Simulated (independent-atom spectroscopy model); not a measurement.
**SmRu₂: microprobe k-ratios**

Material: SmRu₂, density 10.82 g/cm³ (from a cell in the Crystallography Open Database). Simulated microprobe data: single-scattering Monte Carlo (8000 tracks, Dirac elastic cross sections, Joy-Luo stopping), k-ratios against notional pure-element standards, absorption on the way out, no fluorescence or Coster-Kronig feeding. H to Be give no line.

Beam 20 keV at normal incidence, take-off angle 52.5°.

| line | mass share (%) | k-ratio | k / mass fraction | escaping fraction | mean depth (nm) |
| --- | --- | --- | --- | --- | --- |
| Sm Lα | 42.7 | 0.393 | 0.92 | 0.90 | 220 |
| Ru Lα | 57.3 | 0.509 | 0.89 | 0.71 | 250 |

Run: 1.0 s of CPU time on 1 thread of Intel(R) Xeon(R) Processor @ 2.60GHz (shared host), peak memory 0.87 GiB. The time includes the standards where they had not yet been cached.
